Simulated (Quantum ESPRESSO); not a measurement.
# SiPO3F3: convergence and cost over cutoff and k mesh

Simulated, not a measurement. The program is pw.x of Quantum ESPRESSO 7.5 (plane-wave density functional theory). The cell is made up: 8 atoms on a quartz lattice with one site empty, with randomly drawn elements, strain and displacements, not relaxed. PseudoDojo standard norm-conserving files (v0.5 for PBE, v0.4.1 for LDA and PBEsol) set the functional; there is no spin polarisation, spin-orbit coupling or dispersion term, and the masses in the input are unused placeholders.

Input of the run in row 4:

```
&control calculation='scf', pseudo_dir='./dojo.nc.sr.pbe.v0_5.standard.upf', outdir='./o', disk_io='low', tprnfor=.true., tstress=.true. /
&system ibrav=0, nat=8, ntyp=4, nbnd=30, ecutwfc=84.00895049, nosym=.true., tot_charge=0,
 occupations='smearing', smearing='fd', degauss=0.0018374661
/
&electrons conv_thr=7.350e-09, electron_maxstep=60, /
ATOMIC_SPECIES
F 1.0 F.upf
O 1.0 O.upf
P 1.0 P.upf
Si 1.0 Si.upf
CELL_PARAMETERS angstrom
4.9891 0.0 0.0
-2.4946 4.3207 0.0
0.0 0.0 5.4761
ATOMIC_POSITIONS angstrom
Si 2.3233 0.0228 3.6858
P -1.0924 1.961 1.7286
O 1.3765 1.1433 4.3342
F 3.2498 0.6338 2.4816
F 2.7205 2.5373 0.6881
O 0.2648 1.7914 1.2299
O -1.1816 3.2218 3.0293
F 0.73 3.6702 4.8763
K_POINTS automatic
5 5 4 1 1 1
```

The same cell was run at these settings. Meshes are shifted by half a step, and differences are from the last row, which is itself not exact.

| cutoff (eV) | k mesh | k points solved | threshold (eV) | free energy less the last row's (eV) | pressure (GPa) | largest stress difference (GPa) | largest force difference (eV/Å) | iterations | wall time (s) | k-point pools | processor |
| --- | --- | --- | --- | --- | --- | --- | --- | --- | --- | --- | --- |
| 800 | 2 x 2 x 2 | 4 | 1e-04 | 1.186 | -14.71 | 11.70 | 0.031 | 10 | 10 | 4 | Intel Xeon, 2023 or later |
| 1143 | 2 x 2 x 2 | 4 | 1e-07 | 0.008 | -3.12 | 0.06 | 0.036 | 14 | 14 | 4 | Intel Xeon, 2023 or later |
| 693 | 5 x 5 x 4 | 50 | 1e-07 | 4.442 | -34.98 | 32.05 | 0.080 | 14 | 40 | 4 | Intel Xeon, 2023 or later |
| 1143 | 5 x 5 x 4 | 50 | 1e-07 | 0.002 | -3.10 | 0.02 | 0.001 | 14 | 74 | 4 | Intel Xeon, 2023 or later |
| 1437 | 7 x 7 x 6 | 147 | 1e-07 | 0.000 | -3.08 | 0.00 | 0.000 | 14 | 372 | 4 | Intel Xeon, 2023 or later |

Each pool is one process. Wall times include start-up and a band step at six k points, which weighs most on the coarsest meshes. The runs were on shared virtual cores whose load varied, so times are rough.